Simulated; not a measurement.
A starting guess for ZrB2:

```yaml
crystal:
  lattice:
    - [3.03105, 0.00000, 0.00000]
    - [-1.51553, 2.62497, 0.00000]
    - [0.00000, 0.00000, 7.79245]
  atoms:
    - { symbol: Zr, position: [0.66667, 0.33333, 0.75000] }
    - { symbol: Zr, position: [0.33333, 0.66667, 0.25000] }
    - { symbol: B, position: [0.66667, 0.33333, 0.45220] }
    - { symbol: B, position: [0.33333, 0.66667, 0.54780] }
    - { symbol: B, position: [0.33333, 0.66667, 0.95220] }
    - { symbol: B, position: [0.66667, 0.33333, 0.04780] }
```

**Question.** What pressure and largest force component does PBE (plane waves, PAW) find here?

**Answer.** 31.8 GPa and 2.90 eV/Å.

**Question.** Cell and atoms are relaxed under the start's symmetry. What changes?

**Answer.** The volume grows by 13.2 % and the energy changes by -317 meV/atom; space group P6_3/mmc. Structure at the end of this first relaxation, on a coarse k-mesh:
```yaml
crystal:
  lattice:
    - [3.07610, 0.00000, 0.00000]
    - [-1.53805, 2.66398, 0.00000]
    - [0.00000, 0.00000, 8.56533]
  atoms:
    - { symbol: Zr, position: [0.66667, 0.33333, 0.75000] }
    - { symbol: Zr, position: [0.33333, 0.66667, 0.25000] }
    - { symbol: B, position: [0.66667, 0.33333, 0.47261] }
    - { symbol: B, position: [0.33333, 0.66667, 0.52739] }
    - { symbol: B, position: [0.33333, 0.66667, 0.97261] }
    - { symbol: B, position: [0.66667, 0.33333, 0.02739] }
```

The start of the workflow was typed in or built on a structure type; neither database checked (COD, Materials Project) lists it. It is not the phase usual at ambient conditions (space group No. 191). The PBE relaxation kept the symmetry of its start; whether a distortion lowers the energy is not shown. The run is not spin-polarised.

Potentials: the earlier of the program's two PAW sets.
